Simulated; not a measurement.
FeTe₂:
Space group Pnnm (No. 58); a = 5.2574 Å, b = 6.2571 Å, c = 3.8956 Å, α = 90.00°, β = 90.00°, γ = 90.00°

```json
[
 {"atom": "Fe", "site": "2a", "symmetry": "..2/m", "x": "0.0000", "y": "0.0000", "z": "0.0000"},
 {"atom": "Te", "site": "4g", "symmetry": "..m", "x": "0.2276", "y": "0.3614", "z": "0.0000"}
]
```

Relaxed with PBE.

Q: Which orbitals make up the states near the band edges in PBE (plane waves, PAW)?

A: Top 1 eV of the valence band: Fe 3d 83 %, Te 5p 13 %. Bottom 1 eV of the conduction band: Fe 3d 56 %, Te 5p 35 %, Te 5s 6 %. Projections are on Löwdin-orthogonalised atomic valence shells; empty p or d shells of many metals are not among them.

Q: Tabulate the density of states.

A: States/eV per cell of 6 atoms, in 0.25 eV bins, energy from the valence-band maximum.

```tsv
E (eV)	total	Te 5p	Fe 3d	Fe 4s
-7.86	0.00	0.00	0.00	0.00
-7.61	0.00	0.00	0.00	0.00
-7.36	0.00	0.00	0.00	0.00
-7.11	0.00	0.00	0.00	0.00
-6.86	0.00	0.00	0.00	0.00
-6.61	0.22	0.18	0.01	0.02
-6.36	1.75	1.46	0.08	0.16
-6.11	3.83	3.15	0.21	0.31
-5.86	4.79	3.91	0.29	0.37
-5.61	4.51	3.63	0.39	0.23
-5.36	2.30	1.77	0.26	0.11
-5.11	2.40	1.89	0.26	0.09
-4.86	2.88	2.25	0.33	0.12
-4.61	2.98	2.29	0.39	0.11
-4.36	3.15	2.40	0.46	0.10
-4.11	3.17	2.38	0.53	0.09
-3.86	3.64	2.72	0.65	0.09
-3.61	4.74	3.40	1.04	0.10
-3.36	5.71	3.81	1.61	0.10
-3.11	7.43	4.35	2.75	0.12
-2.86	5.61	3.27	2.08	0.07
-2.61	6.69	3.99	2.39	0.07
-2.36	5.51	3.55	1.70	0.05
-2.11	4.41	2.86	1.33	0.03
-1.86	3.15	1.58	1.40	0.03
-1.61	5.37	1.66	3.45	0.05
-1.36	8.15	1.63	6.11	0.07
-1.11	8.70	0.83	7.46	0.06
-0.86	15.60	1.45	13.47	0.11
-0.61	8.20	1.03	6.80	0.06
-0.36	2.70	0.76	1.79	0.01
-0.11	0.40	0.23	0.15	0.00
0.14	0.70	0.08	0.54	0.01
0.39	3.91	0.84	2.65	0.03
0.64	6.96	2.33	3.94	0.05
0.89	4.91	2.35	2.15	0.03
1.14	5.09	2.71	1.97	0.04
1.39	5.23	2.84	1.97	0.05
1.64	4.18	2.42	1.45	0.04
1.89	3.50	2.05	1.17	0.04
2.14	5.00	3.11	1.53	0.04
2.39	4.81	3.13	1.37	0.03
2.64	3.22	2.18	0.87	0.01
2.89	0.49	0.32	0.15	0.00
3.14	0.00	0.00	0.00	0.00
3.39	0.01	0.00	0.00	0.00
3.64	0.20	0.03	0.01	0.06
3.89	0.69	0.09	0.04	0.18
4.14	1.26	0.17	0.05	0.29
4.39	2.33	0.35	0.09	0.62
4.64	2.56	0.34	0.08	0.62
4.89	3.07	0.35	0.09	0.64
```

The workflow started from an entry of the Crystallography Open Database (COD). Its standing as an ambient phase is unchecked. The PBE relaxation kept the symmetry of its start; whether a distortion lowers the energy is not shown. The workflow began spin-polarised and lost its moments. Scalar-relativistic: spin–orbit coupling is off unless named, which matters more the heavier the elements.

Potentials: the later of the program's two PAW sets.
